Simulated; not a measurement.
# A decomposition energy, worked out: Si3W2

All numbers below come from DFT PBE, scalar-relativistic, plane waves, PAW. Settings: cutoff 420 eV, Γ-centred meshes spaced at most about 0.3 Å⁻¹, and about 0.25 Å⁻¹ or finer for metals (2π included), Gaussian smearing. No spin polarisation.

The zero of energy is the elements' standard structures at the same level; no fitted shifts are applied.

These are static total energies at zero pressure. Spin–orbit coupling, which can matter for W, is left out.

A trial structure of Si3W2 (reached from: Ga3Pt2 type (P-3m1); relaxed: space group P-3m1 (No. 164), a = 4.362 Å, c = 5.024 Å) has a formation energy of 0.187 eV/atom. At its composition the lowest mixture among the elements and 3 reference phases computed alike (others may be missing) consists of these:

```
        phase             source  ΔE_f (eV/atom)
    W (solid)            element           0.000
Si2W (I4/mmm)  Materials Project          -0.339
```

**Question.** Write the balanced decomposition and find its energy per atom, per formula unit and per mole of formula units.

**Answer.** Balancing Si and W gives 2 Si3W2 → W + 3 Si2W. The left side holds 10 atoms, and the products take 1/10 (W) and 9/10 (Si2W) of them. The mixture therefore lies at 1/10 × (0.000) + 9/10 × (-0.339) = -0.305 eV/atom. The reaction energy is -0.305 − (0.187) = -0.492 eV/atom. Times 5 atoms that is -2.460 eV per Si3W2, and times 96.485 it is -237 kJ per mole of Si3W2. Decomposition is downhill, so the trial structure is unstable against this mixture.
